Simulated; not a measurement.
## PtPb: reading a single point

```
CELL_PARAMETERS angstrom
3.21263 0.00000 0.00000
0.00000 4.16675 0.00000
0.00000 0.00000 7.08307
ATOMIC_POSITIONS crystal
Pb 0.25000 0.75000 0.45270
Pb 0.75000 0.25000 0.54730
Pt 0.25000 0.25000 0.22130
Pt 0.75000 0.75000 0.77870
```

Single point with PBE, no spin polarisation. Cutoff 420 eV, PAW datasets, 10×8×5 Γ-centred k mesh, gaussian filling (width 0.1352 eV).

**Charges.** Bader charges in e: Pt -0.50, Pb +0.50. In the mean Pb gives up most and Pt takes most, against the order of Pauling's electronegativities.
**Forces.** The largest is on Pb1 (and as large on other atoms): 2.91 eV/Å, components (0.00, 0.00, -2.91). It makes 52° with the line to a nearest neighbour, Pt3 at 2.65 Å.
**Electronic structure.** It is a metal, with about 1.8 states/eV a cell as the mean within 0.25 eV of the Fermi level, mostly Pt d (42 %), Pb p (26 %) and Pt s (17 %).
**Formation energy.** 1.55 eV an atom against the elements' usual phases (free molecules for gases, crystals otherwise, with no correction for O₂ or N₂), so at this geometry it isn't bound against them. Relaxing would lower it.
**Stress.** The pressure is 27.8 GPa (compression positive), so with the atoms held at these fractions the cell would first expand; the forces are large, so a full relaxation may end otherwise. The principal stresses 8.6, 26.7, 47.9 GPa differ, so its shape would change too.
**Contacts.** Pb–Pt at 2.65 Å: least valence density 0.48 e/Å³ and ELF 0.31 there. Pb–Pb at 2.71 Å: least valence density 0.40 e/Å³ and ELF 0.27 there. These are pseudo-fields; inside the PAW spheres they differ from the all-electron ones.

Origin: a known structure type with other elements, at an estimated volume, so it need not be a known compound. Caveats: atoms or cell far from equilibrium.

Time and hardware: the run behind this (4 atoms in its input) took 56 s of wall time on one thread (processor not recorded). The program was a development build.
